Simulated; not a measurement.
Mg2Ge:
```
CELL_PARAMETERS angstrom
      0.00000     3.19026     3.19026
      3.19026     0.00000     3.19026
      3.19026     3.19026     0.00000
ATOMIC_POSITIONS crystal
  Ge 0.00000 0.00000 0.00000
  Mg 0.25000 0.25000 0.25000
  Mg 0.75000 0.75000 0.75000
```

Relaxed with HSE06. Special points in fractions of this cell's reciprocal vectors: Γ (0.000, 0.000, 0.000); X (0.500, 0.000, 0.500); U (0.625, 0.250, 0.625); K (0.375, 0.375, 0.750); L (0.500, 0.500, 0.500); W (0.500, 0.250, 0.750).

Task: List the band energies nearest the valence-band maximum at these points for plane-wave PAW HSE06.

Result: In eV from the valence-band maximum; about four levels below and three above (degenerate sets whole), none deeper than 8.9 eV; points with the same levels are listed once.

```tsv
k	below	above
Γ	0.00 0.00 0.00	1.71 3.39 3.39 3.39
X	-8.88 -5.01 -2.23 -2.23	0.52 1.02 8.87 8.87
U	-4.52 -3.85 -1.85	1.15 3.74 6.87
L	-5.38 -0.81 -0.81	1.59 3.31 3.31
W	-8.84 -4.04 -4.04 -2.95	3.29 4.44 4.47 4.47
```

Space group Fm-3m (anti-fluorite). The HSE06 relaxation kept the symmetry of its start. The hybrid was solved on a coarse mesh, the path and, where they were found, the r²SCAN edge points; its band edges are the extreme levels among these. Spin–orbit coupling is left out wherever it is not named.

Potentials: the later of the program's two PAW sets.
